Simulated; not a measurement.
SiOs (CsCl type, Pm-3m), a = b = c = 2.936 Å, α = β = γ = 90.00°.

This is the r²SCAN-relaxed structure.

**Question.** All from r²SCAN in a plane-wave PAW code, unless another level is named. Predict the electronic character.

**Answer.** metallic (no gap).

**Question.** Give the density of states at the Fermi level.

**Answer.** 0.11 states/eV per atom (mean over ±0.08 eV).

**Question.** What about the formation energy from the elements (no fitted shifts)?

**Answer.** -0.34 eV/atom.

**Question.** Next, the gap with spin–orbit coupling?

**Answer.** none (metallic).

The workflow started from a Materials Project entry (that database holds measured and hypothetical structures alike); the Crystallography Open Database copy checked does not list it. COD files the formula under space group No. 198, so this cell is another polymorph or a model. Its standing as an ambient phase is unchecked. The cell was relaxed with r²SCAN under the symmetry of its start; whether a distortion lowers the energy is not shown. No spin polarisation was allowed. The references are the lowest solids computed at this level, not always the standard phases. Scalar-relativistic: spin–orbit coupling is off unless named, which matters more the heavier the elements.

Potentials: the earlier of the program's two PAW sets.
